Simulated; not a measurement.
A starting guess for Mg2Sn:

```xyz
3
Lattice="0.0000 3.5334 3.5334 3.5334 0.0000 3.5334 3.5334 3.5334 0.0000" Properties=species:S:1:pos:R:3 pbc="T T T"
Sn     0.0000     0.0000     0.0000
Mg     1.7667     1.7667     1.7667
Mg     5.3001     5.3001     5.3001
```

Q: What pressure does DFT-PBE with PAW potentials find here?

A: -3.5 GPa.

Q: Cell and atoms are relaxed under the start's symmetry. What changes?

A: The volume shrinks by 10.3 % and the energy changes by -36 meV/atom; space group Fm-3m. Structure at the end of this first relaxation, on a coarse k-mesh:
```xyz
3
Lattice="0.0000 3.4079 3.4079 3.4079 0.0000 3.4079 3.4079 3.4079 0.0000" Properties=species:S:1:pos:R:3 pbc="T T T"
Sn     0.0000     0.0000     0.0000
Mg     1.7040     1.7040     1.7040
Mg     5.1119     5.1119     5.1119
```

Symmetry was held in the PBE relaxation. Scalar-relativistic: spin–orbit coupling is off unless named, which matters more the heavier the elements.

Potentials: the later of the program's two PAW sets.
